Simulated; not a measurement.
A distorted cell of YN (rock salt):

```
CELL_PARAMETERS angstrom
      0.00000     4.90583     4.90583
      2.45292     0.00000     2.45292
      2.45292     2.45292     0.00000
ATOMIC_POSITIONS crystal
  N  0.00000 0.00000 0.00000
  N  0.50000 0.00000 0.00000
  Y  0.27118 0.48588 0.48588
  Y  0.72882 0.51412 0.51412
```

Computed with PBE (plane waves to 420 eV, PAW, scalar-relativistic). k mesh 6×12×12 (Γ-centred), Fermi-Dirac smearing 0.05 eV. Stress and pressure are positive under compression. YN is run without spin polarisation. YN was relaxed with its symmetry unable to fall.

### Question
What forces act on the atoms (eV/Å, Cartesian)?

### Answer
```
atom      Fx      Fy      Fz
----  ------  ------  ------
N1     0.000   0.000   0.000
N2     0.000   0.000   0.000
Y3     2.005  -2.005  -2.005
Y4    -2.005   2.005   2.005
```

### Question
Give the stress tensor in GPa and the pressure.

### Answer
```
   1.59     0.67     0.67
   0.67     1.59    -0.67
   0.67    -0.67     1.59
```
The pressure, a third of the trace, is 1.59 GPa.

(A displaced cell: forces are minus the slopes of the energy, force constants its curvatures, and phonons follow from these.)
